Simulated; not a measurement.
**NiPt4 and its competing phases**

Computed with DFT PBE, scalar-relativistic, plane waves, PAW. All cells share a 420 eV cutoff and Γ-centred k meshes spaced at most about 0.3 Å⁻¹ (about 0.25 or finer for metals, 2π included). Spin is collinear.

Formation energies are uncorrected and refer to the elements' standard structures at the same level.

These are static total energies at zero pressure. Spin–orbit coupling, which can matter for Pt, is left out. The magnetic state reached may not be the lowest.

The competitors are the elements and 3 reference phases of this chemical system (from databases or known types: Ni3Pt, NiPt, NiPt3), relaxed at the same level; other known phases may be missing.

The candidate was reached from: Ni and Pt ordered on hcp sites.

```
CELL_PARAMETERS angstrom
2.74696 0.00000 0.00000
-1.37348 2.37894 0.00000
0.00000 0.00000 22.87728
ATOMIC_POSITIONS crystal
Ni 0.33333 0.66667 0.25000
Ni 0.66667 0.33333 0.75000
Pt 0.33333 0.66667 0.05261
Pt 0.33333 0.66667 0.44739
Pt 0.66667 0.33333 0.94739
Pt 0.66667 0.33333 0.55261
Pt 0.33333 0.66667 0.84165
Pt 0.33333 0.66667 0.65835
Pt 0.66667 0.33333 0.15835
Pt 0.66667 0.33333 0.34165
```

Problem. Where does it stand against these competitors?

Solution. Not stable. Its formation energy is 0.030 eV/atom. The lowest competing mixture at this composition is this:

```
phase      space group             source  share of atoms  ΔE_f (eV/atom)
   Pt                -            element          0.2000           0.000
NiPt3  Pm-3m (No. 221)  Materials Project          0.8000          -0.063
```

The mixture lies at -0.050 eV/atom, and the candidate lies 80 meV/atom above it (81 meV/atom from unrounded values). The candidate matches no cell in the subsets of the Crystallography Open Database and the Materials Project at hand. It is metastable at best. Whether it is a true minimum wasn't tested by phonons. It carries parallel moments up to 0.9 μB.
